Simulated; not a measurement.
Input:

Input:
```yaml
crystal:
  lattice:
    - [4.1571606559, 0.0, 0.0]
    - [-2.0785803279, 3.6002067356, 0.0]
    - [0.0, 0.0, 7.1401004608]
  atoms:
    - { symbol: Mn, position: [0.0, 0.0, 0.0] }
    - { symbol: I, position: [0.3333333333, 0.6666666667, 0.2320013803] }
    - { symbol: I, position: [0.6666666667, 0.3333333333, 0.7679986197] }
kpoints:
  mp_grid: { grid: [8, 8, 4] }
  band_path:
    path:
      - [[0.0, 0.0, 0.0], [0.5, 0.0, 0.0], [0.3333333333, 0.3333333333, 0.0], [0.0, 0.0, 0.0], [0.0, 0.0, 0.5], [0.5, 0.0, 0.5], [0.3333333333, 0.3333333333, 0.5], [0.0, 0.0, 0.5]]  # Γ-M-K-Γ-A-L-H-A
      - [[0.5, 0.0, 0.5], [0.5, 0.0, 0.0]]  # L-M
      - [[0.3333333333, 0.3333333333, 0.5], [0.3333333333, 0.3333333333, 0.0]]  # H-K
      - [VBM, CBM]
    npoints: 12
hamiltonian:
  xc: r2scan
  pseudopotentials: { kind: paw }
magnetization: { spin_polarized: true }
scf:
  n_extra_bands: 10
  convergence: { dr2_threshold: 0.0000000001 }
  occupations: { method: gaussian, width: 0.02 }
checkpoint: { write: static.run }
output:
  forces: true
  stress: true
  eigenvalues: true
  cutoff_correction: 700 eV
  dos:
    e_range: [-15.0, 12.0]
    de: 0.05
    nscf_kmesh: { grid: [12, 12, 6] }
    projected: { site_lists: { cell: [I, Mn] } }
```

Output (shortened):

```
Pseudopotential: Mn, paw, valence charge 15
Pseudopotential: I, paw, valence charge 17
Functional definition: r2SCAN
Crystal: 3 atoms, lattice volume = 106.863 Å³
Basis set: ecut = 500 eV, 2685 PW (Γ), exchange–correlation on 128×128×216 points (64 copies of the dense FFT grid, shifted against one another)
Bands: 35, of which v1, the nominal top of the filled ones, is band 25 counted from 1 (24 counted from 0)
Symmetry: 12 space group operations
Space group: P-3m1 (ITA 164), of the structure as read, at distance tolerance 4.7e-5 Å
k-points: 35 of 256
SCF iter   1: F=—  HF=-18963.527259 eV  |F-HF|=—  |Δ(HF+E_count)|=         —  Δρ=4.47e-2 (↑4.47e-2 ↓2.88e-2)  dr2=8.06e0  dr2_τ=1.14e-2  dr2_m=1.16e-1  M=5.000 μB ∫|m|=5.000 μB  β_m=1.00  ethr=3.10e-3  ⟨swp⟩=8.1  Hψ=11999  notcnv=0
Mixer restart at iter 1: flushing history
preconditioner: auto → Resta (q_TF=auto, 2.396 Å⁻¹)
spin=Collinear: Resta preconditioning applied to the charge; magnetization (m = ρ↑ − ρ↓) channel mixes plain (no charge-response kernel on spin).
SCF iter   2: F=—  HF=-18962.538313 eV  |F-HF|=—  |Δ(HF+E_count)|=   9.89e-1  Δρ=1.53e-2 (↑1.37e-2 ↓1.53e-2)  dr2=1.60e0  dr2_τ=1.26e-2  dr2_m=4.09e-3  M=5.000 μB ∫|m|=5.005 μB  β_m=1.00  ethr=3.10e-3  ⟨swp⟩=3.5  Hψ=5461  notcnv=0  defer=363  κ⁻¹=1.0e0(r=1)
SCF iter   3: F=—  HF=-18962.386785 eV  |F-HF|=—  |Δ(HF+E_count)|=   1.52e-1  Δρ=5.81e-3 (↑5.81e-3 ↓4.73e-3)  dr2=6.72e-2  dr2_τ=1.27e-3  dr2_m=1.44e-3  M=5.000 μB ∫|m|=5.012 μB  β_m=1.00  ethr=3.10e-3  ⟨swp⟩=3.2  Hψ=3677  notcnv=0  defer=356  κ⁻¹=2.5e-2(r=2)
SCF iter   4: F=—  HF=-18962.444440 eV  |F-HF|=—  |Δ(HF+E_count)|=         —  Δρ=3.81e-3 (↑2.72e-3 ↓3.81e-3)  dr2=1.73e-2  dr2_τ=5.26e-4  dr2_m=2.11e-3  M=5.000 μB ∫|m|=5.010 μB  β_m=1.00  ethr=1.37e-4  ⟨swp⟩=2.7  Hψ=4476  notcnv=0  defer=354
Mixer restart at iter 4: flushing history
SCF iter   5: F=—  HF=-18962.478177 eV  |F-HF|=—  |Δ(HF+E_count)|=   3.37e-2  Δρ=2.29e-3 (↑1.97e-3 ↓2.29e-3)  dr2=1.03e-2  dr2_τ=2.13e-4  dr2_m=2.37e-4  M=5.000 μB ∫|m|=5.008 μB  β_m=1.00  ethr=3.52e-5  ⟨swp⟩=2.1  Hψ=3165  notcnv=0  defer=354  κ⁻¹=1.0e0(r=1)
SCF iter   6: F=—  HF=-18962.519206 eV  |F-HF|=—  |Δ(HF+E_count)|=   4.10e-2  Δρ=1.07e-3 (↑1.04e-3 ↓1.07e-3)  dr2=5.20e-3  dr2_τ=3.88e-5  dr2_m=8.83e-6  M=5.000 μB ∫|m|=5.007 μB  β_m=1.00  ethr=2.11e-5  ⟨swp⟩=2.0  Hψ=4089  notcnv=0  defer=354  κ⁻¹=6.4e-2(r=2)
SCF iter   7: F=—  HF=-18962.531984 eV  |F-HF|=—  |Δ(HF+E_count)|=   1.28e-2  Δρ=6.22e-4 (↑5.96e-4 ↓6.22e-4)  dr2=2.74e-3  dr2_τ=1.05e-5  dr2_m=9.36e-7  M=5.000 μB ∫|m|=5.007 μB  β_m=1.00  ethr=1.06e-5  ⟨swp⟩=2.0  Hψ=4030  notcnv=0  defer=354  κ⁻¹=2.5e-2(r=3)
SCF iter   8: F=—  HF=-18962.533570 eV  |F-HF|=—  |Δ(HF+E_count)|=   1.59e-3  Δρ=1.88e-4 (↑1.35e-4 ↓1.88e-4)  dr2=1.19e-4  dr2_τ=1.76e-6  dr2_m=8.45e-6  M=5.000 μB ∫|m|=5.007 μB  β_m=1.00  ethr=5.60e-6  ⟨swp⟩=2.5  Hψ=4604  notcnv=0  defer=354  κ⁻¹=5.4e-3(r=4)
SCF iter  20: F=-18962.533935 eV  HF=-18962.533935 eV  |F-HF|=7.28e-12  |Δ(HF+E_count)|=  5.82e-11  Δρ=2.77e-8 (↑2.77e-8 ↓2.17e-8)  dr2=1.99e-12  dr2_τ=1.70e-14  dr2_m=1.48e-13  M=5.000 μB ∫|m|=5.006 μB  ethr=1.00e-12  ⟨swp⟩=10.8  Hψ=13189  notcnv=0
SCF 1 converged in 20 iterations: F = -18962.533935 eV  dr2 = 1.99e-12
Stability not checked (another_mixer)
NSCF: frozen V_eff on 34 k-points
NSCF: frozen V_eff on 34 k-points
NSCF: frozen V_eff on 34 k-points
NSCF: frozen V_eff on 34 k-points
NSCF: frozen V_eff on 34 k-points
NSCF: frozen V_eff on 9 k-points
NSCF: frozen V_eff on 19 k-points
NSCF: frozen V_eff on 18 k-points
NSCF: frozen V_eff on 18 k-points
NSCF: frozen V_eff on 11 k-points
NSCF: frozen V_eff on 124 k-points
NSCF: frozen V_eff on 100 k-points
SCF converged after 20 iterations
Magnetization: 5.0000 μB (27.0000 up, 22.0000 down)
Absolute magnetization: 5.0056 μB (∫|ρ↑−ρ↓|, with the PAW one-centre terms)
Spin contamination: 0.0125 ħ² per cell (⟨S²⟩ above its minimum at these occupations)
Per-site moments (μB) at R_I (Å): [(4.574523606645917, 1.2029660934923447), (0.08127562775637037, 1.2029660934923447), (0.08127562775637072, 1.2029660934923447)]
Free energy (F): -18962.533935 eV
Harris-Foulkes:  -18962.533935 eV  (|F-HF|=7.28e-12)
Internal energy: -18962.533935 eV  (E = F + TS)
E sigma→0 (E₀):  -18962.533935 eV
Estimated correction to a cutoff of 700 eV: -0.007089 eV
Fermi energy:    6.640984 eV
--- Per-component energies (eV) ---
  E_band       = -1182.566117
  E_kinetic    = 674.532022
  E_local      = -7347.081845  (includes V_loc(G=0)·N_el)
  E_nonlocal   = 75.709879
  E_hartree    = 3503.430671
  E_xc         = -347.391003
  E_vxc        = -434.389137  (∫ρ·V_xc dr)
  E_paw        = -10997.587162  (= ΣΔE_a)
  E_vpaw       = -1185.137471  (= ΣTr[D̂ρ^β])
  E_aug_tail   = -0.000067  (compensation charges beyond the density's cutoff)
  E_vtau       = 26.939117  (kinetic-family band-sum trace: ∫τ·v_τ [+ j·A + Jᵃ·Aᵃ] dr)
  E_ewald      = -4524.009492
  E_core_change = -0.136937  (= ΣΔE_core)
  E_smearing   =  0.000000  (= −TS)
  E_closure    = 0.000000  (closes the sum)
  Σ components = -18962.533935   (vs F -18962.533935, Δ=0.00e0)
  [band-id]    e_kinetic+e_local+e_nonlocal+2·e_hartree+e_vxc+e_vpaw+e_augmentation_tail+e_vtau = -1182.566159   (vs E_band -1182.566117, Δ=-4.21e-5)
--- Forces (eV/Å), atoms counted from 1 ---
  atom   1  Mn     0.00000000     0.00000000     0.00000000
  atom   2  I      0.00000000     0.00000000    -0.00004219
  atom   3  I      0.00000000     0.00000000     0.00004219
  max |Σ_I F_I| component: 5.78e-18 eV/Å
--- Stress (GPa, compression-positive) ---
        0.000565       0.000000       0.000000
        0.000000       0.000565       0.000000
        0.000000       0.000000      -0.001926
  P = ⅓ Tr σ = -0.0003 GPa (-0.003 kbar)
--- Band table (eV; the first three rows and the last of 70) ---
  k-point 0 ↑: bands = ["-79.3830", "-46.8708", "-46.8708", "-46.8681", "-39.6716", "-39.6716", "-39.6715", "-39.6715", "-39.6595", "-39.6595", "-39.6587", "-39.6587", "-39.6532", "-39.6529", "-7.5851", "-6.8780", "1.0425", "1.8802", "1.8802", "2.5887", …
  k-point 1 ↑: bands = ["-79.3830", "-46.8708", "-46.8708", "-46.8681", "-39.6716", "-39.6716", "-39.6716", "-39.6716", "-39.6595", "-39.6595", "-39.6587", "-39.6587", "-39.6532", "-39.6530", "-7.5427", "-6.9364", "1.2439", "1.8830", "1.8830", "2.5885", …
  k-point 2 ↑: bands = ["-79.3830", "-46.8708", "-46.8708", "-46.8681", "-39.6716", "-39.6716", "-39.6716", "-39.6716", "-39.6594", "-39.6594", "-39.6588", "-39.6588", "-39.6532", "-39.6530", "-7.4908", "-7.0041", "1.4895", "1.8858", "1.8858", "2.5883", …
  k-point 34 ↓: bands = ["-73.0750", "-40.5872", "-40.5871", "-40.5786", "-39.6507", "-39.6502", "-39.6499", "-39.6493", "-39.6392", "-39.6383", "-39.6382", "-39.6379", "-39.6315", "-39.6315", "-6.6040", "-6.5638", "1.7523", "2.1482", "2.5073", "3.0334", …
```

Cost: around 2.4 core-minutes (rough) on shared cores.

The workflow started from a Materials Project entry (that database holds measured and hypothetical structures alike); the Crystallography Open Database files this formula in space group No. 164, but the cells were not matched. Its standing as an ambient phase is unchecked. The cell was relaxed with r²SCAN under the symmetry of its start; whether a distortion lowers the energy is not shown. Magnetic state: the run started spin-polarised (site moments left out of the input above) and ended ferromagnetic. That order was chosen from 5 collinear starts compared on coarse meshes (the antiferromagnetic ones came out marginally lower, but near-ties went to the first start) and is not a proven ground state. Other orbital occupations within this spin state were not tried. No Hubbard U is applied. A crystal of weakly bound layers computed without a dispersion correction: the cell and the soft elastic constants depend strongly on that. Scalar-relativistic: spin–orbit coupling is off unless named, which matters more the heavier the elements.

Potentials: the later of the program's two PAW sets.

The program is a plane-wave DFT code.
